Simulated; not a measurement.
W2ZrC2O2:
```
CELL_PARAMETERS angstrom
      3.02272     0.00000     0.00000
     -1.51136     2.61775     0.00000
      0.00000     0.00000    42.00000
ATOMIC_POSITIONS crystal
  O  0.66667 0.33333 0.40675
  W  0.33333 0.66667 0.43521
  C  0.66667 0.33333 0.46520
  Zr 0.00000 0.00000 0.50000
  C  0.33333 0.66667 0.53480
  W  0.66667 0.33333 0.56479
  O  0.33333 0.66667 0.59325
```
The layer is periodic in x and y and isolated along z.

Relaxed with PBE.

Task: All from the unnamed program at the PBE level (PAW), unless another level is named. Give the electronic character.

Result: no gap, with almost no states at the Fermi level.

Task: Predict the gap with spin–orbit coupling.

Result: about 0.17 eV on the mesh and path.

Task: Next, the work function?

Result: 6.22 eV.

Space group P-3m1 (ordered double-metal MXene-type). The layer was typed in or built on a layer type; whether it exists free-standing was not checked. The cell was relaxed with PBE under the symmetry of its start; its stability against distortions is not shown here. The run is not spin-polarised. No Hubbard U is applied. A small band overlap can be real or an error of a semilocal functional. Scalar-relativistic: spin–orbit coupling is off unless named, which matters more the heavier the elements.

Potentials: the later of the program's two PAW sets.
